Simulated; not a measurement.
## A decomposition energy, worked out: Zn5S2O3

All numbers below come from an electronic-structure code, DFT PBE, scalar-relativistic, plane waves, PAW. Settings: cutoff 420 eV, Γ-centred meshes spaced at most about 0.3 Å⁻¹ (2π included), Gaussian smearing. No spin polarisation.

Formation energies are uncorrected and refer to the elements' standard structures at the same level (O₂ as a molecule).

Temperature and zero-point effects are left out. The reference form of S is held partly by dispersion forces, which this level lacks.

A trial structure of Zn5S2O3 (reached from: S and O ordered on rock salt sites; relaxed: space group I4/mmm (No. 139), a = 3.400 Å, c = 22.399 Å) has a formation energy of -0.798 eV/atom. At its composition the lowest mixture among the elements and 13 reference phases computed alike (others may be missing) consists of these:

```csv
phase,source,ΔE_f (eV/atom)
ZnO (P6_3mc),COD,-1.424
ZnS (F-43m),COD,-0.822
```

**Question.** Write the balanced decomposition and find its energy per atom, per formula unit and per mole of formula units.

**Answer.** Balancing Zn, S and O gives Zn5S2O3 → 3 ZnO + 2 ZnS. The left side holds 10 atoms, and the products take 6/10 (ZnO) and 4/10 (ZnS) of them. The mixture therefore lies at 6/10 × (-1.424) + 4/10 × (-0.822) = -1.183 eV/atom. The reaction energy is -1.183 − (-0.798) = -0.385 eV/atom. Times 10 atoms that is -3.850 eV per Zn5S2O3, and times 96.485 it is -371 kJ per mole of Zn5S2O3. Decomposition is downhill, so the trial structure is unstable against this mixture.
